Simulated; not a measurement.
A trial cell of MgSe was relaxed with r2SCAN (plane waves to 500 eV, PAW, scalar-relativistic).

Before: C2/c (No. 15), mS8; a = 6.658 Å, b = 4.865 Å, c = 7.290 Å, α = γ = 90.00°, β = 99.54°.

After relaxation:

Simulated powder pattern, Mo Kα, λ = 0.71073 Å (kinematic, ideal powder, no thermal factors, no anomalous dispersion; the 24 strongest lines at most, above 1 %, up to 2θ = 45°):

```json
[
 {"2θ (°)": "12.92", "I/Imax (%)": "50"},
 {"2θ (°)": "14.93", "I/Imax (%)": "100"},
 {"2θ (°)": "21.17", "I/Imax (%)": "77"},
 {"2θ (°)": "24.88", "I/Imax (%)": "26"},
 {"2θ (°)": "26.00", "I/Imax (%)": "28"},
 {"2θ (°)": "30.11", "I/Imax (%)": "13"},
 {"2θ (°)": "32.89", "I/Imax (%)": "11"},
 {"2θ (°)": "33.77", "I/Imax (%)": "37"},
 {"2θ (°)": "37.10", "I/Imax (%)": "27"},
 {"2θ (°)": "39.44", "I/Imax (%)": "8.7"},
 {"2θ (°)": "43.11", "I/Imax (%)": "7.7"}
]
```

**Question.** Identify the relaxed structure from its pattern: crystal system, space group and cell.

**Answer.** Cubic, Fm-3m (No. 225), cF8, rock salt type; a = b = c = 5.4722 Å, α = β = γ = 90.00°. Sites: Mg 4b (0.500, 0.500, 0.500); Se 4a (0.000, 0.000, 0.000).

**Question.** Index the strongest lines.

**Answer.** 12.92° (111), 14.93° (200), 21.17° (220), 26.00° (222), 33.77° (420).

No spin polarisation in the result.

The run could not lose the symmetry of its start; a randomly shaken copy of 4 atoms returns to this structure.
